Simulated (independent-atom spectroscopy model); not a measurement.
k-ratios are calculated against notional pure-element standards by Monte Carlo with 8000 tracks; absorption is included, secondary fluorescence is not, and H to Be give no line.

Question: At 20 keV and take-off angle 40° a compound of density 8.922 g/cm³ gives the k-ratios Ag Lα 0.390, Au Mα 0.225, Se Lα 0.148. It holds only these elements. What is its simplest formula?

Answer: The composition follows by iterating the matrix correction: Ag₃AuSe₂, with mass fractions Ag 47.7 %, Au 29.1 %, Se 23.3 %. The matrix corrections, mass fraction over k-ratio, are Ag 1.22, Au 1.29, Se 1.57; the escaping fractions of the generated X-rays are Ag 0.66, Au 0.57, Se 0.40.

Run: 0.80 s of CPU time on 1 thread of Intel(R) Xeon(R) Processor @ 2.60GHz (shared host), peak memory 0.87 GiB. The time includes the standards where they had not yet been cached.
